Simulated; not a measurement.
An input:

Input:
```yaml
crystal:
  lattice:
    - [10.2125660187, 0.0, 0.0]
    - [0.0, 10.2125660187, 0.0]
    - [0.0, 0.0, 5.3026514022]
  atoms:
    - { symbol: Ta, position: [0.0, 0.5, 0.2475858304] }
    - { symbol: Ta, position: [0.5, 0.0, 0.7524141696] }
    - { symbol: Ta, position: [0.9325606669, 0.760723799, 0.2477522797] }
    - { symbol: Ta, position: [0.760723799, 0.0674393331, 0.7522477203] }
    - { symbol: Ta, position: [0.0674393331, 0.239276201, 0.2477522797] }
    - { symbol: Ta, position: [0.239276201, 0.9325606669, 0.7522477203] }
    - { symbol: Ta, position: [0.4325606669, 0.739276201, 0.7522477203] }
    - { symbol: Ta, position: [0.260723799, 0.4325606669, 0.2477522797] }
    - { symbol: Ta, position: [0.5674393331, 0.260723799, 0.7522477203] }
    - { symbol: Ta, position: [0.739276201, 0.5674393331, 0.2477522797] }
    - { symbol: Ta, position: [0.8718053467, 0.0344941775, 0.2522974725] }
    - { symbol: Ta, position: [0.0344941775, 0.1281946533, 0.7477025275] }
    - { symbol: Ta, position: [0.1281946533, 0.9655058225, 0.2522974725] }
    - { symbol: Ta, position: [0.9655058225, 0.8718053467, 0.7477025275] }
    - { symbol: Ta, position: [0.3718053467, 0.4655058225, 0.7477025275] }
    - { symbol: Ta, position: [0.5344941775, 0.3718053467, 0.2522974725] }
    - { symbol: Ta, position: [0.6281946533, 0.5344941775, 0.7477025275] }
    - { symbol: Ta, position: [0.4655058225, 0.6281946533, 0.2522974725] }
    - { symbol: Ta, position: [0.8948215109, 0.6051784891, 0.7469546531] }
    - { symbol: Ta, position: [0.6051784891, 0.1051784891, 0.2530453469] }
    - { symbol: Ta, position: [0.1051784891, 0.3948215109, 0.7469546531] }
    - { symbol: Ta, position: [0.3948215109, 0.8948215109, 0.2530453469] }
    - { symbol: Ta, position: [0.6811116994, 0.8188883006, 0.0012352168] }
    - { symbol: Ta, position: [0.8188883006, 0.3188883006, 0.9987647832] }
    - { symbol: Ta, position: [0.3188883006, 0.1811116994, 0.0012352168] }
    - { symbol: Ta, position: [0.1811116994, 0.6811116994, 0.9987647832] }
    - { symbol: Ta, position: [0.8188072514, 0.3188072514, 0.5002806805] }
    - { symbol: Ta, position: [0.3188072514, 0.1811927486, 0.4997193194] }
    - { symbol: Ta, position: [0.1811927486, 0.6811927486, 0.5002806805] }
    - { symbol: Ta, position: [0.6811927486, 0.8188072514, 0.4997193194] }
kpoints:
  mp_grid: { grid: [4, 4, 8] }
  band_path:
    path:
      - [[0.0, 0.0, 0.0], [0.0, 0.5, 0.0], [0.5, 0.5, 0.0], [0.0, 0.0, 0.0], [0.0, 0.0, 0.5], [0.0, 0.5, 0.5], [0.5, 0.5, 0.5], [0.0, 0.0, 0.5]]  # Γ-X-M-Γ-Z-R-A-Z
      - [[0.0, 0.5, 0.0], [0.0, 0.5, 0.5]]  # X-R
      - [[0.5, 0.5, 0.0], [0.5, 0.5, 0.5]]  # M-A
    npoints: 7
hamiltonian:
  xc: r2scan
  pseudopotentials: { kind: paw }
scf:
  n_extra_bands: 40
  convergence: { dr2_threshold: 0.0000000001 }
  occupations: { method: gaussian, width: 0.1 }
checkpoint: { write: metal.run }
output:
  forces: true
  stress: true
  eigenvalues: true
  cutoff_correction: 700 eV
  dos:
    e_range: [-15.0, 12.0]
    de: 0.05
    nscf_kmesh: { grid: [6, 6, 12] }
    projected: { site_lists: { cell: [Ta] } }
```

Problem. How many symmetry operations and irreducible k-points will the run report?

Solution. 8 operations, 30 of 128 k-points.

Problem. With a cutoff of 500 eV, how many plane waves at Γ?

Solution. 14031.

It took around 50 core-minutes (rough) on shared server cores.

Space group P-42_1m. The first step of the workflow began from a Materials Project structure, measured or hypothetical; the Crystallography Open Database files this formula in space group No. 113, but the cells were not matched. It is not the phase usual at ambient conditions (space group No. 229). The cell was relaxed with r²SCAN under the symmetry of its start; whether a distortion lowers the energy is not shown. No spin polarisation was allowed. Spin–orbit coupling is left out wherever it is not named.

Potentials: the later of the program's two PAW sets.

The program is a plane-wave DFT code.
